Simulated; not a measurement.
# Property card for Si

Si:
```
Si
1.0
    1.91191    -5.34801     0.00000
    1.91191     5.34801     0.00000
    0.00000     0.00000    12.65181
Si
12
Direct
  0.75702   0.24298   0.44510
  0.24298   0.75702   0.55490
  0.24298   0.75702   0.94510
  0.75702   0.24298   0.05490
  0.42873   0.57127   0.65720
  0.57127   0.42873   0.34280
  0.57127   0.42873   0.15720
  0.42873   0.57127   0.84280
  0.97118   0.02882   0.40936
  0.02882   0.97118   0.59064
  0.02882   0.97118   0.90936
  0.97118   0.02882   0.09064
```

Space group Cmcm (No. 63); conventional cell a = 3.824 Å, b = 10.696 Å, c = 12.652 Å, α = β = γ = 90.00°.

Method: DFT-PBEsol with PAW potentials. The cell and atoms are relaxed at this level. Other levels are named where they apply.

### Cell and energy

```yaml
volume_per_atom: 21.56 Å³
density: 2.16 g/cm³
```

### Electronic structure

```yaml
band_gap: 0.39 eV (indirect)
valence_band_maximum: at Y (k = 0.500, 0.500, 0.000)
conduction_band_minimum: on the Γ–Y line, 76 % of the way from Γ (k = 0.380, -0.380, 0.000) (2 equivalent valleys)
smallest_direct_gap_on_the_standard_path: 0.48 eV
electron_effective_mass: 0.13, 0.32, 2.4 mₑ (principal values)
hole_effective_mass: 0.14, 0.42, 2.0 mₑ (principal values)
HSE06 gap on the PBEsol cell: 1.03 eV
```

### Mechanics

```yaml
Bulk modulus (Birch–Murnaghan fit): 80.5 GPa
Pressure derivative B′: 4.2
Elastic constants (relaxed ions, GPa): C11 = 158, C22 = 196, C33 = 140, C12 = 39.7, C13 = 38.9, C23 = 45.2, C44 = 33.6, C55 = 36.8, C66 = 47.0
mechanical_stability: stable (all eigenvalues of C positive)
hill_bulk_and_shear_moduli: 81.7 and 46.5 GPa
Young's modulus: 117 GPa
Poisson's ratio: 0.26
debye_temperature_from_the_elastic_constants: 551 K
```

### Dielectric response

```yaml
Electronic dielectric constant ε∞ (DFPT): 13.0 (xx), 14.9 (yy), 11.4 (zz)
```

### Phonons

```yaml
highest_zone_centre_frequency: 65.5 meV
zone_centre_stability: no imaginary mode at Γ
dynamical_stability_on_the_path: stable (no imaginary branch)
zero_point_energy: 59.4 meV/atom
Vibrational entropy at 300 K: 20.4 J/(K·mol of atoms)
```

The first step of the workflow began from a Materials Project structure, measured or hypothetical; the Crystallography Open Database copy checked does not list it. It is not the phase usual at ambient conditions (space group No. 227). Symmetry was held in the PBEsol relaxation.

Potentials: the earlier of the program's two PAW sets. The files were generated under PBE; for other functionals the program regenerates the frozen cores, and for LDA and PBEsol the local potential too.
